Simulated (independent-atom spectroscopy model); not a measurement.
# Ion backscattering of TlCoCl₃

Material: TlCoCl₃, density 5.04 g/cm³ (from a DFT-relaxed cell). Simulated ion backscattering from a thin film (Rutherford cross sections with L'Ecuyer screening, mean atomic weights, no energy loss or resonances); ideal resolution, and atoms about as light as the ion give no peak.

Conditions: 3 MeV ⁷Li ions, scattering angle 170°.

| energy (keV) | assignment | relative intensity | kinematic factor | cross section (b/sr) |
| --- | --- | --- | --- | --- |
| 1353 | Cl | 12.4 | 0.4510 | 0.351 |
| 1866 | Co | 11.0 | 0.6220 | 0.929 |
| 2618 | Tl | 100.0 | 0.8726 | 8.46 |
